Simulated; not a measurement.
CuF₂ (rutile, P4_2/mnm) is relaxed with PBEsol in a plane-wave PAW code. What lattice parameters of the conventional cell result?

a = 4.660 Å, c = 3.092 Å.

These are the values of the symmetrised cell.

Give the free coordinates with the occupied sites.

In one choice of origin and axes:

```
atom  site  symmetry       x       y       z
----  ----  --------  ------  ------  ------
Cu      2b      m.mm  0.0000  0.0000  0.5000
F       4g      m.2m  0.3047  0.3047  0.5000
```

Is it a metal or does it have a gap at this level?

No gap at this level.

The first step of the workflow began from a Materials Project structure, measured or hypothetical; the Crystallography Open Database copy checked does not list it. COD files the formula under space group No. 14, so this cell is another polymorph or a model. Its standing as an ambient phase is unchecked. The cell was relaxed with PBEsol under the symmetry of its start; whether a distortion lowers the energy is not shown. Magnetic state: ferromagnetic, chosen from 2 collinear starts compared on coarse meshes (ties went to the first, and starts can fall back to one state), not a proven ground state. No Hubbard U is applied. The compound may be a true metal, but semilocal functionals without U, or a wrong spin order, can also close a gap.

Potentials: the later of the program's two PAW sets.
